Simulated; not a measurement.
## Field gradients of TiNbSbO₆ from run to run

Cell of run 1: a Materials Project structure (computed, not necessarily an observed phase).

Space group P-1 (No. 2); a = 4.9170, b = 5.6136, c = 8.7339 Å, α = 91.68°, β = 106.32°, γ = 90.65°.

| site | Wyckoff | site symmetry | x | y | z |
| --- | --- | --- | --- | --- | --- |
| Ti | 2i | 1 | 0.9327 | 0.6800 | 0.3482 |
| Nb | 2i | 1 | 0.5872 | 0.8162 | 0.6506 |
| Sb | 2i | 1 | 0.3054 | 0.7439 | 0.0012 |
| O7 | 2i | 1 | 0.6549 | 0.5842 | 0.1376 |
| O8 | 2i | 1 | 0.5197 | 0.9149 | 0.8650 |
| O11 | 2i | 1 | 0.6603 | 0.8444 | 0.4369 |
| O12 | 2i | 1 | 0.2195 | 0.6546 | 0.5601 |
| O15 | 2i | 1 | 0.0942 | 0.9245 | 0.2794 |
| O16 | 2i | 1 | 0.8216 | 0.5656 | 0.7224 |

One atom of each set is listed.

All runs are DFT with the program (plane waves and PAW, scalar-relativistic unless spin–orbit coupling is named, Γ-centred meshes, Fermi–Dirac smearing where given) in this cell.

Run 1: PBE, atoms as given; 420 eV, 5×4×3 k-points, smearing 0.02 eV.
Run 2: r2SCAN, atoms as given; 500 eV, 5×4×3 k-points, smearing 0.02 eV.
Run 3: PBE, atoms as given; 300 eV, 5×4×3 k-points, smearing 0.02 eV; this cutoff lies below the one recommended for these PAW files.

(1) What does each run give, and what moves the gradients most?

## Answers

(1) 

```tsv
run	Sb V_zz (η)	O7 V_zz (η)	O8 V_zz (η)	O11 V_zz (η)	O15 V_zz (η)
1	-31.4 (0.34)	-7.26 (0.81)	-6.59 (0.94)	-3.64 (0.76)	1.65 (0.25)
2	-33.6 (0.33)	-7.43 (0.81)	-6.75 (0.94)	-3.83 (0.75)	1.85 (0.22)
3	-31.3 (0.34)	-6.91 (0.81)	-6.27 (0.94)	-3.48 (0.77)	1.53 (0.26)
```

V_zz in 10²¹ V/m²; 5 of the 9 sets of like atoms are followed. Against run 1, the gradient tensors on these sites move by at most 2.26 in run 2 (Sb), 0.35 in run 3 (O7). Taken one at a time, the functional (r2SCAN with its higher cutoff) moves the tensors on these sites by up to 2.26 (largest principal value of the change, on Sb), the cutoff by 0.35 (O7).

Without spin–orbit coupling (the program notes it for Nb and Sb) the gradients can shift by some per cent, and by up to a factor of two, as the program warns. With these PAW files V_zz is typically within 2 to 3 % of all-electron values, but misses above 10 % occur on Sb. In runs 1, 2, 3 the atoms aren't at the calculated equilibrium (largest force 0.60, 0.80, 0.67 eV/Å). The cell isn't the equilibrium one in run 2 (calculated pressure -7 GPa), and the entry's cell may itself be off.

Timing: 3 timed runs behind this (inputs of 18 atoms) took 67 s to 2.4 min of wall time each, on one thread of Arm Neoverse V1. Launch command: `dft run input.yaml --threads 1 --pin off --max-ram 2560MiB --backend cpu --events-out ev --progress --plain --runs-dir out`. The hosts were shared, so the times are rough. The program was a development build.
